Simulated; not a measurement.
Na2S:
```cif
data_Na8S4
_chemical_formula_sum 'Na8 S4'
_space_group_name_H-M_alt 'Fm-3m'
_space_group_IT_number 225
_space_group_name_Hall '-F 4 2 3'
_cell_length_a 6.56801
_cell_length_b 6.56801
_cell_length_c 6.56801
_cell_angle_alpha 90.000
_cell_angle_beta 90.000
_cell_angle_gamma 90.000
loop_
_atom_site_label
_atom_site_type_symbol
_atom_site_symmetry_multiplicity
_atom_site_Wyckoff_symbol
_atom_site_fract_x
_atom_site_fract_y
_atom_site_fract_z
_atom_site_occupancy
Na1 Na 8 c 0.25000 0.25000 0.25000 1
S1 S 4 a 0.00000 0.00000 0.00000 1
```
(The calculation used a cell of 3 atoms; values per cell refer to that cell.)

A property workflow with plane-wave PAW PBE, all on one shared machine, so costs are rough. They are CPU times relative to one bare SCF run on the 7×7×7 mesh, and their spread comes mostly from how many SCF runs a step takes and, for the DOS, from a denser 11×11×11 mesh. The cell above is the relaxed one: the first relaxation started from a slightly smaller cell, the final one from the first one's result.

```
step                                   k-mesh, cutoff  relative cost
-------------------------------------  --------------  -------------
first relaxation (coarse mesh)          6×6×6, 420 eV            [?]
final relaxation                        7×7×7, 420 eV            [?]
SCF, bands and DOS                      7×7×7, 420 eV              7
effective masses                        7×7×7, 420 eV              1
six volumes for the equation of state   7×7×7, 420 eV              6
```

Question: Estimate the withheld costs.

Answer: 
- final relaxation, relative cost: 2
- first relaxation (coarse mesh), relative cost: 4

Symmetry was held in the PBE relaxation.

Potentials: the later of the program's two PAW sets.
